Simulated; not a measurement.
An input:

Input:
```yaml
crystal:
  lattice:
    - [3.7464918107, 0.0, 0.0]
    - [0.0, 3.7464918107, 0.0]
    - [0.0, 0.0, 3.7464918107]
  atoms:
    - { symbol: Ga, position: [0.0, 0.0, 0.0] }
    - { symbol: C, position: [0.5, 0.5, 0.5] }
    - { symbol: Ni, position: [0.0, 0.5, 0.5] }
    - { symbol: Ni, position: [0.5, 0.5, 0.0] }
    - { symbol: Ni, position: [0.5, 0.0, 0.5] }
kpoints:
  mp_grid: { grid: [8, 8, 8] }
  band_path:
    path:
      - [[0.0, 0.0, 0.0], [0.0, 0.5, 0.0], [0.5, 0.5, 0.0], [0.0, 0.0, 0.0], [0.5, 0.5, 0.5], [0.0, 0.5, 0.0]]  # Γ-X-M-Γ-R-X
      - [[0.5, 0.5, 0.5], [0.5, 0.5, 0.0]]  # R-M
    npoints: 12
hamiltonian:
  xc: r2scan
  pseudopotentials: { paw: { folder: ./paw }, kind: paw_fr }
magnetization: { noncollinear: true, spin_orbit: true }
scf:
  n_extra_bands: 13
  convergence: { dr2_threshold: 0.0000000001 }
  occupations: { method: gaussian, width: 0.05 }
output: { eigenvalues: true }
```

Q: How many symmetry operations and irreducible k-points will the run report?

A: 48 operations, 35 of 512 k-points.

Q: With a cutoff of 500 eV, how many plane waves at Γ?

A: 1357.

It took roughly 5 core-minutes on shared server cores.

Space group Pm-3m (anti-perovskite). A made-up cell: these elements were put on the sites of a structure type; the Crystallography Open Database copy checked does not list it. Whether it is the stable phase at ambient conditions was not checked. The r²SCAN relaxation kept the symmetry of its start; its stability against distortions is not shown here. The run is not spin-polarised.

Potentials: the earlier of the program's two PAW sets. The files were generated under PBE; for other functionals the program regenerates the frozen cores, and for LDA and PBEsol the local potential too.

The program is a plane-wave DFT code.
